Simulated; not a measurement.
ZnCl$_{2}$:
Space group P4₂/nmc, origin choice 1 (No. 137); a = 3.729 Å, b = 3.729 Å, c = 12.569 Å, α = 90.00°, β = 90.00°, γ = 90.00°

```tsv
atom	site	symmetry	x	y	z
Zn	2a	-4m2	0.0000	0.0000	0.0000
Cl	4d	2mm.	0.5000	0.0000	0.1079
```

Relaxed at zero pressure with DFT-PBE with PAW potentials.

Problem. The volume is raised by 3 % and shape and atoms relax at that volume. What pressure results, and how do the axes share the change?

Solution. 0.0 GPa; a 0.1 %, b 0.1 %, c 2.9 %; the energy rises by 0 meV/atom.

Problem. The gap sampled on the k-mesh is 3.93 eV before. And after?

Solution. 3.96 eV.

Problem. Give the new structure.

Solution. 
Space group P4₂/nmc, origin choice 1 (No. 137); a = b = 3.732 Å, c = 12.930 Å, α = β = γ = 90.00°

```tsv
atom	site	symmetry	x	y	z
Zn	2a	-4m2	0.0000	0.0000	0.0000
Cl	4d	2mm.	0.5000	0.0000	0.1049
```

The phase is kept; no other phase was compared at this pressure.

Space group P4_2/nmc. The first step of the workflow began from a Materials Project structure, measured or hypothetical; the Crystallography Open Database files this formula in space group No. 137, but the cells were not matched. Its standing as an ambient phase is unchecked. Symmetry was held in the PBE relaxation; its stability against distortions is not shown here. The volume lies over 15 % above that of the usual cell of this phase: another minimum, or an error of the functional. A crystal of weakly bound layers computed without a dispersion correction: the cell and the soft elastic constants depend strongly on that.

Potentials: the later of the program's two PAW sets.
